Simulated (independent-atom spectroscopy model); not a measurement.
## K₂ScAgF₆: electron backscattering and penetration

Material: K₂ScAgF₆, density 3.248 g/cm³ (from a DFT-relaxed cell). Monte Carlo simulation with 6000 electron tracks, free-atom Dirac elastic cross sections and the Joy-Luo stopping power; no straggling, secondaries or channelling.

Beam tilt 70° from the normal.

```
beam (keV)  backscatter coefficient  mean exit energy / beam energy  depth holding 99 % of tracks (nm)  median deposition depth (nm)  radius holding 90 % of exits (nm)
         2                     0.52                            0.74                                 55                            12                                 40
         3                     0.51                            0.75                                100                            24                                 74
         7                     0.55                            0.78                                400                            95                                280
```

Run: 0.33 s of CPU time on 1 thread of Intel(R) Xeon(R) Processor @ 2.60GHz (shared host), peak memory 0.87 GiB.
